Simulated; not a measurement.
Input:

CdI$_{2}$:
Space group P6₃mc (No. 186); a = 4.1633 Å, b = 4.1633 Å, c = 13.3144 Å, α = 90.00°, β = 90.00°, γ = 120.00°

```
atom  site  symmetry       x       y       z
----  ----  --------  ------  ------  ------
Cd      2b       3m.  0.6667  0.3333  0.0000
I       2a       3m.  0.0000  0.0000  0.1271
I       2b       3m.  0.6667  0.3333  0.3730
```

This is the LDA-relaxed structure.

Question: All from the unnamed program at the LDA level (PAW), unless another level is named. Predict the electron effective mass.

Answer: 0.26, 0.39, 0.61 mₑ (principal values).

Question: Next, the formation energy from the elements (no fitted shifts)?

Answer: -537 meV/atom.

Question: And the hole effective mass?

Answer: 0.25, 1.8, 4.1 mₑ (principal values).

Question: Give the smallest direct gap on the standard path.

Answer: 2.15 eV.

Question: Give the valence-band maximum.

Answer: on the Γ–M line, 25 % of the way from Γ.

Question: What about the weight of the valence-edge state by species (Voronoi cells)?

Answer: I 92 %, Cd 8 %.

Space group P6_3mc. The first step of the workflow began from a Materials Project structure, measured or hypothetical; the Crystallography Open Database files this formula in space group No. 186, but the cells were not matched. Its standing as an ambient phase is unchecked. Symmetry was held in the LDA relaxation; its stability against distortions is not shown here. A crystal of weakly bound layers computed without a dispersion correction: the cell and the soft elastic constants depend strongly on that. The references are the lowest solids computed at this level, not always the standard phases. Spin–orbit coupling is left out wherever it is not named.

Potentials: the later of the program's two PAW sets.
